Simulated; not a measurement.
SiGe:
```
SiGe
1.0
    1.98126     1.14388     6.46133
   -1.98126     1.14388     6.46133
    0.00000    -2.28777     6.46133
Si Ge
2 2
Direct
  0.93909   0.93909   0.93909
  0.06091   0.06091   0.06091
  0.43573   0.43573   0.43573
  0.56427   0.56427   0.56427
```

Relaxed with PBE. Special points in fractions of this cell's reciprocal vectors: Γ (0.000, 0.000, 0.000); T (0.500, 0.500, 0.500); H2 (0.812, 0.188, 0.500); H0 (0.500, -0.188, 0.188); L (0.500, 0.000, 0.000); S0 (0.344, -0.344, 0.000); S2 (0.656, 0.000, 0.344); F (0.500, 0.000, 0.500).

Problem. List the band energies nearest the valence-band maximum at these points for PBE (plane waves, PAW).

Solution. In eV from the valence-band maximum; about four levels below and three above (degenerate sets whole), none deeper than 8.9 eV; points with the same levels are listed once.

```json
[
 {"k": "Γ", "below": "-1.27 -1.27 -0.05 0.00 0.00", "above": "0.83 1.36 2.52 2.52"},
 {"k": "T", "below": "-0.82 -0.82 -0.78 -0.78", "above": "1.23 1.29 3.45 3.45"},
 {"k": "H2", "below": "-4.05 -4.05 -2.44 -2.23", "above": "1.53 2.16 5.02"},
 {"k": "L", "below": "-3.56 -3.46 -2.29 -2.18", "above": "1.48 1.56 4.39"},
 {"k": "S0", "below": "-4.28 -3.87 -2.59 -2.19", "above": "1.40 3.22 3.44"},
 {"k": "F", "below": "-2.88 -2.87 -1.27 -1.24", "above": "0.38 0.82 1.25"}
]
```

Space group R-3m. The start of the workflow was typed in or built on a structure type; neither database checked (COD, Materials Project) lists it. Whether it is the stable phase at ambient conditions was not checked. The PBE relaxation kept the symmetry of its start; whether a distortion lowers the energy is not shown. Scalar-relativistic: spin–orbit coupling is off unless named, which matters more the heavier the elements.

Potentials: the earlier of the program's two PAW sets.
